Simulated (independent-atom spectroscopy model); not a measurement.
Model calculation of the angle-resolved photoelectron peak ratio of a uniform film on a substrate, with effective attenuation lengths from TPP-2M inelastic mean free paths (nominal band gaps) corrected for elastic scattering by the single-scattering albedo, Dirac-Hartree-Slater cross sections, magic-angle geometry in the dipole approximation. Angles are from the surface normal. Film InP (4.71 g/cm³) on Si (2.33 g/cm³), photon energy 9251.7 eV, peaks In 2p3/2 (film) and Si 1s (substrate).

Attenuation lengths: 8.56 nm for the film peak in the film, 11.1 nm for the substrate peak in the film and 12.1 nm in the substrate.

Problem. The model is R = R∞·[1 − exp(−d/(L_f cos θ))]/exp(−d/(L_s cos θ)), with L_f and L_s the lengths of the film and substrate peaks in the film, and R∞ = 1.669 the ratio of the two bulk signals. How thick is the film?

```tsv
emission angle (°)	film/substrate ratio
0	0.138
10	0.140
20	0.147
30	0.159
40	0.181
45	0.196
50	0.217
55	0.244
```

Solution. d = 0.69 nm. At normal emission 1 − exp(−d/L_f) = 0.0774 and exp(−d/L_s) = 0.940, which gives R ≈ 0.138.
